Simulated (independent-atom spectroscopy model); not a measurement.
# Electron backscattering and penetration of BaC₂O₄

Material: BaC₂O₄, density 3.567 g/cm³ (from a DFT-relaxed cell). Monte Carlo simulation with 6000 electron tracks, free-atom Dirac elastic cross sections and the Joy-Luo stopping power; no straggling, secondaries or channelling.

Input settings:

```yaml
task: "sem"
elements: ["Ba", "C", "O"]
counts: [1, 2, 4]
density: 3.567   # g/cm^3
beam_energy: [10, 20, 50]   # keV
tilt: 0   # deg
```

Beam tilt 0° from the normal.

| beam (keV) | backscatter coefficient | mean exit energy / beam energy | depth holding 99 % of tracks (nm) | median deposition depth (nm) | radius holding 90 % of exits (nm) |
| --- | --- | --- | --- | --- | --- |
| 10 | 0.28 | 0.69 | 830 | 270 | 460 |
| 20 | 0.30 | 0.70 | 2600 | 810 | 1400 |
| 50 | 0.31 | 0.69 | 12000 | 3700 | 6900 |

Run: 1.9 s of CPU time on 1 thread of Intel(R) Xeon(R) Processor @ 2.60GHz (shared host), peak memory 0.87 GiB.
